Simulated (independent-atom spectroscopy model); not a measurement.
k-ratios are calculated against notional pure-element standards by Monte Carlo with 8000 tracks; absorption is included, secondary fluorescence is not, and H to Be give no line.

Q: At 15 keV and take-off angle 40° a compound of density 4.41 g/cm³ gives the k-ratios Cs Lα 0.502, Se Lα 0.306. It holds only these elements. What is its simplest formula?

A: The composition follows by iterating the matrix correction: Cs₂Se₃, with mass fractions Cs 52.9 %, Se 47.1 %. The matrix corrections, mass fraction over k-ratio, are Cs 1.05, Se 1.54; the escaping fractions of the generated X-rays are Cs 0.92, Se 0.47.

Run: 0.72 s of CPU time on 1 thread of Intel(R) Xeon(R) Processor @ 2.60GHz (shared host), peak memory 0.87 GiB. The time includes the standards where they had not yet been cached.
